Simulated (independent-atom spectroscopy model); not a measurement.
**Photoelectron survey of Mg₂H₆Os**

Material: Mg₂H₆Os, density 5.568 g/cm³ (from a DFT-relaxed cell). Simulated survey. Each area is atoms × Dirac-Hartree-Slater cross section × dipole angular factor (unpolarised light) × TPP-2M mean free path, with flat transmission and tabulated elemental binding energies, so there are no chemical shifts. The TPP-2M gap parameter is set to 0, which shortens the paths if the solid is an insulator. At this photon energy non-dipole terms are ignored and TPP-2M is extrapolated. Listed are full shells bound by more than 14 eV, with kinetic energy above 150 eV and area above 1 % of the strongest (a doublet is listed only if both partners pass the cuts on binding and kinetic energy, and then whole if its stronger partner passes 1 %); Auger lines and the 2s levels of N, O and F are left out, and shallow levels are bands in real solids.

Conditions: photon energy 5414.7 eV, 54.7° between source and analyser.

| binding energy (eV) | assignment | relative intensity |
| --- | --- | --- |
| 44.5 | Os 5p3/2 | 4.5 |
| 50.7 | Os 4f7/2 | 3.6 |
| 53.4 | Os 4f5/2 | 2.9 |
| 58.0 | Os 5p1/2 | 2.6 |
| 84.0 | Os 5s | 2.5 |
| 88.6 | Mg 2s | 2.2 |
| 278.5 | Os 4d5/2 | 24.7 |
| 293.1 | Os 4d3/2 | 18.3 |
| 470.7 | Os 4p3/2 | 26.9 |
| 549.1 | Os 4p1/2 | 14.4 |
| 658.2 | Os 4s | 11.7 |
| 1303.0 | Mg 1s | 30.4 |
| 1960.0 | Os 3d5/2 | 100.0 |
| 2031.0 | Os 3d3/2 | 72.5 |
| 2457.0 | Os 3p3/2 | 76.5 |
| 2792.0 | Os 3p1/2 | 35.4 |
| 3049.0 | Os 3s | 23.0 |

Q: How do the shares of the listed intensity compare with the atomic fractions?

A: Os: 92.8 % of the intensity, 11.1 % of the atoms; Mg: 7.2 % of the intensity, 22.2 % of the atoms. Subshell cross sections and mean free paths differ from peak to peak. No peak is listed for H (not excited, outside the range or under the cut).
